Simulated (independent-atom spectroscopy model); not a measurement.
Peak areas are calculated for a homogeneous solid (computed cross sections, dipole angular factors, TPP-2M paths, tabulated binding energies of the elements, no chemical shifts). The TPP-2M gap parameter is set to 0, which shortens the paths if the solid is an insulator. At this photon energy non-dipole terms are ignored and TPP-2M is extrapolated. Listed are full shells bound by more than 14 eV, with kinetic energy above 150 eV and area above 1 % of the strongest (a doublet is listed only if both partners pass the cuts on binding and kinetic energy, and then whole if its stronger partner passes 1 %); Auger lines and the 2s levels of N, O and F are left out, and shallow levels are bands in real solids. Conditions: photon energy 2984.3 eV, 54.7° between source and analyser; density 9.234 g/cm³.

Task: Every element of the compound shows at least one peak. Which elements are present, and in what ratio?

| binding energy (eV) | relative intensity |
| --- | --- |
| 63.9 | 15.1 |
| 75.1 | 14.7 |
| 77.3 | 7.8 |
| 109.8 | 5.5 |
| 122.5 | 13.4 |
| 405.2 | 34.7 |
| 411.9 | 24.3 |
| 618.4 | 50.2 |
| 652.6 | 26.3 |
| 772.0 | 21.9 |
| 932.7 | 100.0 |
| 952.3 | 52.4 |
| 1096.7 | 63.9 |

In this model the signal per atom, relative to the largest, is 1.00 for the peak at 618.4, 0.995 for the peak at 932.7.

Result: CdCu₂. Assignments: 63.9 Cd 4p, 75.1 Cu 3p3/2, 77.3 Cu 3p1/2, 109.8 Cd 4s, 122.5 Cu 3s, 405.2 Cd 3d5/2, 411.9 Cd 3d3/2, 618.4 Cd 3p3/2, 652.6 Cd 3p1/2, 772.0 Cd 3s, 932.7 Cu 2p3/2, 952.3 Cu 2p1/2, 1096.7 Cu 2s. Intensity over signal per atom gives Cd 50.2/1.00 ≈ 50, Cu 100.0/0.995 ≈ 100, in the ratio 1 : 2.
